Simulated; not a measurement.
## BeAs₂O₆: settings compared

The input file (plane waves):

```yaml
crystal:
  lattice:
    - [4.546916, 0.0, 0.0]
    - [-2.273458, 3.937747, 0.0]
    - [0.0, 0.0, 4.583748]
  atoms:
    - { symbol: Be, position: [0.0, 0.0, 0.0] }
    - { symbol: As, position: [0.33333, 0.66667, 0.5] }
    - { symbol: As, position: [0.66667, 0.33333, 0.5] }
    - { symbol: O, position: [0.6243, 0.0, 0.2913] }
    - { symbol: O, position: [0.0, 0.6243, 0.2913] }
    - { symbol: O, position: [0.3757, 0.3757, 0.2913] }
    - { symbol: O, position: [0.0, 0.3757, 0.7087] }
    - { symbol: O, position: [0.3757, 0.0, 0.7087] }
    - { symbol: O, position: [0.6243, 0.6243, 0.7087] }
  symmetry: { tolerance: 0.0003 }
kpoints:
  mp_grid: { grid: [5, 5, 4], shift: [0, 0, 0] }
magnetization:
  spin_polarized: false
scf:
  occupations: { method: fermi_dirac, width: 0.0911 }
hamiltonian:
  pseudopotentials: { kind: paw }
  xc: pbe
basis:
  ecutwfc: 420
output:
  forces: true
  stress: true
  eigenvalues: true
```

The command:

```bash
dft run input.yaml --threads 1 --pin off --max-ram 2560MiB --backend cpu --events-out ev --progress --plain --runs-dir out
```

Origin of the cell: a known structure type with other elements, at an estimated volume, so it need not be a known compound.

Output of this run (shortened):

```
Warning: the atoms were moved onto the symmetric positions of the space group found under crystal.symmetry.tolerance 3.0e-4 (fractional; no operation is sought that the atoms, as they stand i […]
Pseudopotentials: kind: paw
Pseudopotential: Be, paw, valence charge 2, recommended cutoff 420 eV (normal), Be.paw
Pseudopotential: As, paw, valence charge 15, recommended cutoff 420 eV (normal), As.paw
Pseudopotential: O, paw, valence charge 6, recommended cutoff 420 eV (normal), O.paw
Functional definition: PBE
  exchange = pbe_x(kappa = kappa, mu = beta*pi^2/3)
  correlation = pbe_c(beta = beta)
Crystal: 9 atoms, lattice volume = 82.070 Å³
Basis set: ecut = 420 eV, 1617 PW (Γ), exchange–correlation on 64×64×64 points (8 copies of the dense FFT grid, shifted against one another)
Bands: 43, of which v1, the nominal top of the filled ones, is band 34 counted from 1 (33 counted from 0)
Symmetry: 12 space group operations
[… 8 lines left out …]
Initial density: superposition of atomic densities (neutral atoms: chi_scale 0, normalization atom), corrected by the library's trained network
Functional: x = pbe(κ = 0.804, μ = 0.219515), c = pbe(β = 0.066725)
SCF iter   1: F=—  HF=-13202.662255 eV  Δρ=3.66e-3  dr2=6.40e-3  defer=7
SCF iter   2: F=—  HF=-13202.663334 eV  Δρ=1.68e-3  dr2=8.25e-4  defer=12
SCF iter   3: F=—  HF=-13202.663734 eV  Δρ=8.05e-4  dr2=2.15e-4  defer=5
SCF iter   4: F=—  HF=-13202.663946 eV  Δρ=1.65e-4  dr2=1.73e-5  defer=5
SCF iter   5: F=—  HF=-13202.664091 eV  Δρ=3.20e-5  dr2=1.17e-6  defer=5
SCF iter   6: F=—  HF=-13202.664092 eV  Δρ=1.02e-5  dr2=1.18e-7  defer=5
SCF iter   7: F=-13202.664092 eV  HF=-13202.664092 eV  Δρ=4.06e-6  dr2=6.97e-9
SCF 1 converged in 7 iterations: F = -13202.664092 eV  dr2 = 6.97e-9
SCF converged after 7 iterations
Free energy (F): -13202.664092 eV
Harris-Foulkes:  -13202.664092 eV  (|F-HF|=1.43e-8)
Internal energy: -13202.664092 eV  (E = F + TS)
E sigma→0 (E₀):  -13202.664092 eV
Fermi energy:    10.935590 eV
--- Per-component energies (eV) ---
  E_band       = -485.131358
  E_kinetic    = 1312.406235
  E_local      = -7101.116848  (includes V_loc(G=0)·N_el)
  E_nonlocal   = -1027.749526
  E_hartree    = 3434.308496
  E_xc         = -623.455832
  E_vxc        = -749.435806  (∫ρ·V_xc dr)
  E_paw        = -4702.771590  (= ΣΔE_a)
  E_vpaw       = 212.133696  (= ΣTr[D̂ρ^β])
  E_aug_tail   = 0.015029  (compensation charges beyond the density's cutoff)
  E_ewald      = -4494.300056
  E_smearing   = -0.000000  (= −TS)
  Σ components = -13202.664092   (vs F -13202.664092, Δ=0.00e0)
--- Forces (eV/Å), atoms counted from 1 ---
  atom   1  Be     0.000000     0.000000     0.000000
  atom   2  As     0.000000    -0.000000    -0.000000
  atom   3  As     0.000000     0.000000     0.000000
  atom   4  O      3.445712     0.000000    -4.655880
  atom   5  O     -1.722856     2.984074    -4.655880
  atom   6  O     -1.722856    -2.984074    -4.655880
  atom   7  O      1.722856    -2.984074     4.655880
  atom   8  O     -3.445712     0.000000     4.655880
  atom   9  O      1.722856     2.984074     4.655880
  max |Σ_I F_I| component: 4.44e-16 eV/Å
--- Stress (GPa, compression-positive) ---
       50.908682       0.000000       0.000000
        0.000000      50.908682      -0.000000
        0.000000       0.000000      32.420647
  P = ⅓ Tr σ = 44.7460 GPa (447.460 kbar)
```

The same input was run again with these changes:

1. `kpoints.mp_grid.grid` [5, 5, 4] → [3, 3, 3]; `scf.lower_state_search` default → light
2. `hamiltonian.xc` pbe → rpbe; `scf.initial_density.chi_scale` default → 0.0
3. `scf.initial_density.chi_scale` default → 0.3
4. `hamiltonian.hubbard` default → { sites: [{ species: Be, l: f, u_eff: 4.0 }] }; `scf.max_iter` default → 75

```csv
run,end,SCF iterations,P (GPa),max force component (eV/Å),moment (μB),ΔE(σ→0) (meV/atom)
base,converged,7,44.75,4.656,–,0
1,converged,6,44.72,4.654,–,0.41
2,converged,8,49.59,4.840,–,–
3,converged,9,44.75,4.656,–,0.00
4,input refused,0,–,–,–,–
```

Energies are compared only where functional, datasets, charge and starting cell are the same.

Caveats of the base run: the given cell is far from equilibrium, with atoms too close or a volume far off.

Run 2: forces of this functional can be a tenth off on datasets made under PBE.

The base run took 5.9 s on 1 thread of Intel(R) Xeon(R) Platinum 8259CL CPU @ 2.50GHz (Skylake/Cascade Lake), with other jobs on the host, peak memory 0.4 GiB, from the program's own first density.
